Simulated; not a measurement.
# Step by step: ScAu, atoms shaken at random, then relaxed with the cell

Computed with DFT, LDA, all-electron LAPW, scalar-relativistic.

Command: `dft run input.yaml --threads 1 --pin off --max-ram 2048MiB --backend cpu --events-out ev --progress --plain --runs-dir out` The run took 9.7 min on 1 thread of Intel(R) Xeon(R) Platinum 8488C (Sapphire Rapids), with other jobs on the host, peak memory 0.7 GiB.

```yaml
crystal:
  lattice:
    - [3.39047224, 0.0, 0.0]
    - [0.0, 3.39047224, 0.0]
    - [0.0, 0.0, 3.39047224]
  atoms:
    - { symbol: Sc, position: [0.51030639, 0.48518596, 0.43223534] }
    - { symbol: Au, position: [0.03022958, 0.00042015, 0.0551334] }
kpoints:
  mp_grid: { grid: [7, 7, 7] }
scf:
  occupations: { method: fermi_dirac, width: 0.05 }
hamiltonian:
  xc: lda
  pseudopotentials: { kind: all_electron, lapw: { basis_error: 0.001 } }
output:
  forces: true
  stress: true
relax:
  f_tol: 0.01
  max_steps: 80
  cell: {}
```

No spin–orbit coupling, which matters for the heavy atoms here.

Structure from Materials Project entry mp-11256 (possibly hypothetical). The listed cell was then made from it by scaling, straining or moving an atom.

Each frame lists the cell vectors (Å), then Cartesian positions (Å) and forces (eV/Å). Free energies count from the first step, -537691.0040 eV.

The walk took 12 evaluations in all; steps that aren't listed are left out.

Step 1: E = 0.0 meV, P = -1.71 GPa

```
cell 3.3905 0.0000 0.0000 0.0000 3.3905 0.0000 0.0000 0.0000 3.3905
Sc    1.7302    1.6450    1.4655     0.258   0.198   0.977
Au    0.1025    0.0014    0.1869    -0.258  -0.198  -0.977
```

Step 2: E = -219.5 meV, P = 6.13 GPa

```
cell 3.2944 -0.0028 -0.0034 -0.0028 3.2942 -0.0027 -0.0034 -0.0027 3.2296
Sc    1.6985    1.6110    1.5700     0.108   0.084   0.182
Au    0.0792   -0.0142    0.0008    -0.108  -0.084  -0.182
```

Step 3:

```
cell 3.3859 -0.0015 -0.0010 -0.0015 3.3857 -0.0009 -0.0010 -0.0009 3.3093
Sc    1.7609    1.6676    1.6460
Au    0.0681   -0.0248   -0.0342
```

Step 4: E = -253.2 meV, P = -0.07 GPa

```
cell 3.3407 0.0000 -0.0001 0.0000 3.3404 -0.0001 -0.0001 -0.0001 3.2802
Sc    1.7380    1.6461    1.6193     0.000   0.000   0.000
Au    0.0678   -0.0240   -0.0208     0.000   0.000   0.000
```

Step 5: E = -253.2 meV, P = -0.01 GPa

```
cell 3.3429 0.0000 0.0000 0.0000 3.3422 0.0000 0.0000 0.0000 3.2748
Sc    1.7392    1.6470    1.6167     0.000   0.000   0.000
Au    0.0678   -0.0240   -0.0207     0.000   0.000   0.000
```

Step 6: E = -253.2 meV, P = 0.00 GPa

```
cell 3.3452 0.0000 0.0000 0.0000 3.3435 0.0000 0.0000 0.0000 3.2710
Sc    1.7404    1.6477    1.6148     0.000   0.000   0.000
Au    0.0678   -0.0241   -0.0206     0.000   0.000   0.000
```

Step 7: E = -253.2 meV, P = 0.00 GPa

```
cell 3.3455 0.0000 0.0000 0.0000 3.3428 0.0000 0.0000 0.0000 3.2714
Sc    1.7406    1.6473    1.6150     0.000   0.000   0.000
Au    0.0678   -0.0241   -0.0207     0.000   0.000   0.000
```

Step 8: E = -253.2 meV, P = 0.00 GPa

```
cell 3.3478 0.0000 0.0000 0.0000 3.3398 0.0000 0.0000 0.0000 3.2720
Sc    1.7418    1.6459    1.6154     0.000   0.000  -0.001
Au    0.0678   -0.0240   -0.0208     0.000   0.000   0.001
```

Step 9: E = -254.1 meV, P = -0.05 GPa

```
cell 3.3787 0.0000 0.0000 0.0000 3.3154 0.0000 0.0000 0.0000 3.2667
Sc    1.7579    1.6338    1.6128     0.000   0.000   0.000
Au    0.0685   -0.0239   -0.0207     0.000   0.000   0.000
```

Step 10: E = -256.6 meV, P = 0.21 GPa

```
cell 3.4406 0.0000 0.0000 0.0000 3.2595 0.0000 0.0000 0.0000 3.2543
Sc    1.7901    1.6063    1.6066     0.000   0.000   0.000
Au    0.0697   -0.0235   -0.0205     0.000   0.000   0.000
```

**Question.** Give the energy and forces of step 3.

**Answer.** E = -233.7 meV, P = -4.23 GPa
```
Sc    1.7609    1.6676    1.6460    -0.003  -0.002  -0.070
Au    0.0681   -0.0248   -0.0342     0.003   0.002   0.070
```

**Question.** How does the relaxation end?

**Answer.** It converges, with a = 3.442 Å, b = 3.260 Å, c = 3.258 Å, α = 90.00°, β = 90.00°, γ = 90.00° for the cell as listed; within 0.05 Å it has space group P4/mmm; smaller departures are within what the tolerances leave open. The last solve (on a basis chosen afresh for the final cell, so its energy is not quite comparable) gives E = -256.7 meV, P = 0.01 GPa:
```
cell 3.4419 0.0000 0.0000 0.0000 3.2598 0.0000 0.0000 0.0000 3.2580
Sc    1.7907    1.6064    1.6084     0.000   0.000   0.000
Au    0.0698   -0.0235   -0.0206     0.000   0.000   0.000
```
